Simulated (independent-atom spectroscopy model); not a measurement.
**Neutron scattering length density of Na₃Hg**

Material: Na₃Hg, density 3.957 g/cm³ (from a DFT-relaxed cell). Calculated from tabulated bound coherent scattering lengths (real part) and cross sections, with absorption scaled as 1/v; nuclear scattering only.

Wavelength 1 Å.

- Scattering length density: 2.08 × 10⁻⁶ Å⁻²
- Critical q: 0.0102 Å⁻¹
- Absorption coefficient: 1.84 cm⁻¹
- Incoherent coefficient: 0.101 cm⁻¹
- N × coherent cross section (no crystal structure): 0.223 cm⁻¹
- 1/e length, absorption and incoherent: 5.16 mm
- X-ray scattering length density at Cu Kα (rₑNΣf₁, Henke): 27.3 × 10⁻⁶ Å⁻²
